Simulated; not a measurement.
A starting guess for Ga$_{2}$Pt:

```
CELL_PARAMETERS angstrom
      0.00000     3.65440     3.65440
      3.65440     0.00000     3.65440
      3.65440     3.65440     0.00000
ATOMIC_POSITIONS crystal
  Ga 0.62500 0.62500 0.62500
  Ga 0.12500 0.62500 0.62500
  Ga 0.62500 0.12500 0.62500
  Ga 0.62500 0.62500 0.12500
  Pt 0.25000 0.25000 0.25000
  Pt 0.00000 0.00000 0.00000
```

Q: What pressure does plane-wave PAW PBE find here?

A: 0.7 GPa.

Q: Cell and atoms are relaxed under the start's symmetry. What changes?

A: The volume grows by 0.8 % and the energy changes by 0 meV/atom; space group Fd-3m. Structure at the end of this first relaxation, on a coarse k-mesh:
```
CELL_PARAMETERS angstrom
      0.00000     3.66361     3.66361
      3.66361     0.00000     3.66361
      3.66361     3.66361     0.00000
ATOMIC_POSITIONS crystal
  Ga 0.62500 0.62500 0.62500
  Ga 0.12500 0.62500 0.62500
  Ga 0.62500 0.12500 0.62500
  Ga 0.62500 0.62500 0.12500
  Pt 0.25000 0.25000 0.25000
  Pt 0.00000 0.00000 0.00000
```

The cell is a constructed one: a structure type filled with these elements; neither database checked (COD, Materials Project) lists it. COD files the formula under space group No. 225. Whether it is the stable phase at ambient conditions was not checked. The cell was relaxed with PBE under the symmetry of its start; its stability against distortions is not shown here. The run is not spin-polarised. Spin–orbit coupling is left out wherever it is not named.

Potentials: the earlier of the program's two PAW sets.
